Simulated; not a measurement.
A run. Input:

Input:
```yaml
crystal:
  lattice:
    - [4.6664280696, 0.0, 0.0]
    - [0.0, 4.6664280696, 0.0]
    - [0.0, 0.0, 4.6664280696]
  atoms:
    - { symbol: Cs, position: [0.0, 0.0, 0.0] }
    - { symbol: I, position: [0.5, 0.5, 0.5] }
kpoints:
  mp_grid: { grid: [6, 6, 6] }
  band_path:
    path:
      - [[0.0, 0.0, 0.0], [0.0, 0.5, 0.0], [0.5, 0.5, 0.0], [0.0, 0.0, 0.0], [0.5, 0.5, 0.5], [0.0, 0.5, 0.0]]  # Γ-X-M-Γ-R-X
      - [[0.5, 0.5, 0.5], [0.5, 0.5, 0.0]]  # R-M
      - [VBM, CBM]
    npoints: 18
basis: { xc_grid: 2 }
hamiltonian:
  xc: pbe
  pseudopotentials: { kind: paw }
scf:
  n_extra_bands: 8
  convergence: { dr2_threshold: 0.0000000001 }
  occupations: { method: fixed }
checkpoint: { write: static.run }
output:
  forces: true
  stress: true
  eigenvalues: true
  cutoff_correction: 700 eV
  dos:
    e_range: [-15.0, 12.0]
    de: 0.05
    nscf_kmesh: { grid: [9, 9, 9] }
    projected: { site_lists: { cell: [Cs, I] } }
```

Output (shortened):

```
Pseudopotential: Cs, paw, valence charge 9
Pseudopotential: I, paw, valence charge 17
Functional definition: PBE
Crystal: 2 atoms, lattice volume = 101.614 Å³
Basis set: ecut = 420 eV, 1935 PW (Γ), exchange–correlation on 64×64×64 points (8 copies of the dense FFT grid, shifted against one another)
Bands: 21, of which v1, the nominal top of the filled ones, is band 13 counted from 1 (12 counted from 0)
Symmetry: 48 space group operations
Space group: Pm-3m (ITA 221), of the structure as read, at distance tolerance 4.7e-5 Å
k-points: 20 of 216
SCF iter   1: F=—  HF=-13186.752413 eV  |F-HF|=—  |Δ(HF+E_count)|=         —  Δρ=3.33e-4  dr2=7.35e-5  ethr=1.77e-3  ⟨swp⟩=6.7  Hψ=1893  notcnv=0  defer=114
preconditioner: auto → Resta (q_TF=auto, 2.174 Å⁻¹)
SCF iter   2: F=—  HF=-13186.752940 eV  |F-HF|=—  |Δ(HF+E_count)|=   5.27e-4  Δρ=2.06e-4  dr2=3.23e-5  ethr=2.83e-7  ⟨swp⟩=3.0  Hψ=1025  notcnv=0  defer=117
SCF iter   3: F=—  HF=-13186.753170 eV  |F-HF|=—  |Δ(HF+E_count)|=   2.30e-4  Δρ=7.06e-5  dr2=4.45e-6  ethr=1.24e-7  ⟨swp⟩=2.0  Hψ=677  notcnv=0  defer=115
SCF iter   4: F=—  HF=-13186.753169 eV  |F-HF|=—  |Δ(HF+E_count)|=   1.09e-6  Δρ=3.18e-5  dr2=4.23e-7  ethr=1.71e-8  ⟨swp⟩=2.0  Hψ=632  notcnv=0  defer=114
SCF iter   5: F=—  HF=-13186.753171 eV  |F-HF|=—  |Δ(HF+E_count)|=   2.42e-6  Δρ=6.19e-6  dr2=2.16e-8  ethr=1.63e-9  ⟨swp⟩=2.0  Hψ=632  notcnv=0  defer=109
SCF iter   6: F=—  HF=-13186.753171 eV  |F-HF|=—  |Δ(HF+E_count)|=   3.78e-8  Δρ=6.01e-7  dr2=3.34e-10  ethr=8.30e-11  ⟨swp⟩=3.0  Hψ=632  notcnv=0  defer=109
SCF iter   7: F=-13186.753171 eV  HF=-13186.753171 eV  |F-HF|=2.00e-11  |Δ(HF+E_count)|=  8.31e-10  Δρ=8.78e-8  dr2=6.14e-12  ethr=1.00e-12  ⟨swp⟩=12.8  Hψ=2795  notcnv=0
SCF 1 converged in 7 iterations: F = -13186.753171 eV  dr2 = 6.14e-12
NSCF: frozen V_eff on 20 k-points
NSCF: frozen V_eff on 20 k-points
NSCF: frozen V_eff on 20 k-points
NSCF: frozen V_eff on 18 k-points
NSCF: frozen V_eff on 8 k-points
NSCF: frozen V_eff on 8 k-points
NSCF: frozen V_eff on 8 k-points
NSCF: frozen V_eff on 8 k-points
NSCF: frozen V_eff on 3 k-points
NSCF: frozen V_eff on 129 k-points
NSCF: frozen V_eff on 35 k-points
SCF converged after 7 iterations
Free energy (F): -13186.753171 eV
Harris-Foulkes:  -13186.753171 eV  (|F-HF|=2.00e-11)
Internal energy: -13186.753171 eV  (E = F + TS)
E sigma→0 (E₀):  -13186.753171 eV
Estimated correction to a cutoff of 700 eV: -0.001083 eV
Fermi energy:    3.414799 eV
--- Per-component energies (eV) ---
  E_band       = -448.730751
  E_kinetic    = 331.074315
  E_local      = -2520.299639  (includes V_loc(G=0)·N_el)
  E_nonlocal   = -60.110216
  E_hartree    = 1247.358296
  E_xc         = -302.700798
  E_vxc        = -255.459174  (∫ρ·V_xc dr)
  E_paw        = -9883.725185  (= ΣΔE_a)
  E_vpaw       = -438.652595  (= ΣTr[D̂ρ^β])
  E_aug_tail   = -0.000010  (compensation charges beyond the density's cutoff)
  E_ewald      = -1998.349935
  E_smearing   =  0.000000  (= −TS)
  E_closure    =  0.000000  (closes the sum)
  Σ components = -13186.753171   (vs F -13186.753171, Δ=0.00e0)
  [band-id]    e_kinetic+e_local+e_nonlocal+2·e_hartree+e_vxc+e_vpaw+e_augmentation_tail = -448.730726   (vs E_band -448.730751, Δ=2.46e-5)
--- Forces (eV/Å), atoms counted from 1 ---
  atom   1  Cs     0.00000000     0.00000000     0.00000000
  atom   2  I      0.00000000     0.00000000     0.00000000
  max |Σ_I F_I| component: 0.0 eV/Å
--- Stress (GPa, compression-positive) ---
        0.000013       0.000000       0.000000
        0.000000       0.000013       0.000000
        0.000000       0.000000       0.000013
  P = ⅓ Tr σ = 0.0000 GPa (0.000 kbar)
--- Band table (eV; the first three rows and the last of 20) ---
  k-point 0: bands = ["-39.4281", "-39.4281", "-39.4281", "-39.4269", "-39.4269", "-17.0450", "-7.1431", "-3.7566", "-3.7566", "-3.7566", "3.3211", "3.3211", "3.3211", "7.1016", "7.6964", "7.6964", "11.0534", "11.0534", "11.0534", "13.4594", "13.4594"]
  k-point 1: bands = ["-39.4281", "-39.4281", "-39.4281", "-39.4269", "-39.4269", "-17.0404", "-7.1427", "-3.7928", "-3.7446", "-3.7446", "2.9058", "3.2944", "3.2944", "7.6536", "7.8516", "8.2253", "10.9649", "10.9649", "11.1666", "12.2423", "13.7925"]
  k-point 2: bands = ["-39.4282", "-39.4282", "-39.4281", "-39.4270", "-39.4269", "-17.0313", "-7.1436", "-3.8570", "-3.7202", "-3.7202", "2.2734", "3.2391", "3.2391", "8.2768", "8.7813", "9.3682", "10.8771", "10.9683", "10.9683", "11.4474", "12.8098"]
  k-point 19: bands = ["-39.4282", "-39.4282", "-39.4282", "-39.4268", "-39.4268", "-16.9941", "-6.9151", "-3.9665", "-3.9665", "-3.9665", "2.2655", "2.2655", "2.2655", "10.3990", "10.3990", "10.3990", "10.9917", "10.9917", "10.9917", "12.9075", "12.9075"]
```

Cost: very roughly 13 core-seconds on shared cores.

Symmetry was held in the PBE relaxation. Spin–orbit coupling is left out wherever it is not named.

Potentials: the later of the program's two PAW sets.

The program is a plane-wave DFT code.
